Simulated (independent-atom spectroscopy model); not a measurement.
## DyIn₅Co: microprobe k-ratios

Material: DyIn₅Co, density 8.597 g/cm³ (from a DFT-relaxed cell). Simulated microprobe data: single-scattering Monte Carlo (8000 tracks, Dirac elastic cross sections, Joy-Luo stopping), k-ratios against notional pure-element standards, absorption on the way out, no fluorescence or Coster-Kronig feeding. H to Be give no line.

Beam 15 keV at normal incidence, take-off angle 40°.

| line | mass share (%) | k-ratio | k / mass fraction | escaping fraction | mean depth (nm) |
| --- | --- | --- | --- | --- | --- |
| Dy Lα | 20.4 | 0.183 | 0.90 | 0.94 | 150 |
| In Lα | 72.2 | 0.703 | 0.97 | 0.87 | 190 |
| Co Kα | 7.4 | 0.0821 | 1.11 | 0.94 | 150 |

Run: 0.42 s of CPU time on 1 thread of Intel(R) Xeon(R) Processor @ 2.60GHz (shared host), peak memory 0.87 GiB. The time includes the standards where they had not yet been cached.
